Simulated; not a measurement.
A calculation with the unnamed code. Plane-wave DFT: natural occupations of the f shells on orthogonalised atomic orbitals at the end of the run, rising, by spin; atoms or cell relaxed as the task says.

```
cell
1.0
     5.8283   -3.3650    0.0000
     0.0000   -6.7300    0.0000
     1.9428   -1.1217  -10.0811
Gd O P Nd Zn
6 6 6 1 5
Direct
  0.0473 0.6667 0.8580
  0.7140 0.3333 0.8580
  0.3807 0.0000 0.8580
  0.2860 0.6667 0.1420
  0.9527 0.3333 0.1420
  0.6193 0.0000 0.1420
  0.3615 0.6667 0.9155
  0.0282 0.3333 0.9155
  0.6948 0.0000 0.9155
  0.9718 0.6667 0.0845
  0.6385 0.3333 0.0845
  0.3052 0.0000 0.0845
  0.7826 0.6658 0.6615
  0.4643 0.3264 0.6595
  0.1299 0.9874 0.6534
  0.5587 0.6552 0.3383
  0.2206 0.3333 0.3382
  0.8873 0.0000 0.3382
  0.4764 0.6733 0.5783
  0.1374 0.3333 0.5879
  0.8040 0.0000 0.5879
  0.8626 0.6667 0.4121
  0.5293 0.3333 0.4121
  0.1960 0.0000 0.4121
```

Starting moments (μB): Gd number 1 7.53, Gd number 2 7.53, Gd number 3 7.53, Gd number 4 7.53, Gd number 5 7.53, Gd number 6 7.53, Nd 4; others 0.

| quantity | value |
| --- | --- |
| cell charge | 0 e |
| spin | collinear |
| scf start | searched state |
| lower state search | off |
| functional | PBEsol |
| wave cutoff | 420 eV |
| k mesh | 3, 3, 2 |
| k shift | 0, 0, 0.5 mesh steps |
| gaussian smearing | 0.02 eV |
| task | relax atoms |

```json
{"hubbard element": "Nd", "hubbard shell": "f", "hubbard u eff (eV)": "6"}
{"hubbard element": "Gd", "hubbard shell": "f", "hubbard u eff (eV)": "6"}
```

How are the f shells occupied at the end?



```csv
shell atom,shell element,shell spin,shell occupation 1 (e),shell occupation 2 (e),shell occupation 3 (e),shell occupation 4 (e),shell occupation 5 (e),shell occupation 6 (e),shell occupation 7 (e)
19,Nd,up,0.01,0.01,0.01,0.01,0.99,0.99,0.99
19,Nd,down,0.01,0.01,0.01,0.01,0.01,0.01,0.01
```

Caveats: a carrier lies in a band of the host or at its edge, so the energy may hold band filling; bands were filled unevenly over the k points at some point of the run; occupations loosely converged; open f or d shells may hold a state above the lowest; the supercell is small; state may not be the lowest; a known weakness of the program can leave open 4f or 5f shells on a higher state.

Timing: 4 timed runs behind this (inputs of 8 to 24 atoms) took 11 s to 16 min of wall time each, on 8 threads of Intel Xeon 6975P-C (Granite Rapids). Of these: PBEsol+U single point (24 atoms), 11 s; PBEsol+U cell relaxation (8 atoms), 87 s; PBEsol+U relaxation (24 atoms), 16 min. Launch command: `dft run input.yaml --threads 8 --pin off --max-ram 14336MiB --backend cpu --events-out ev --progress --plain --runs-dir out`. This isn't a like-for-like benchmark. The machines were shared with other jobs. The program was a development build.
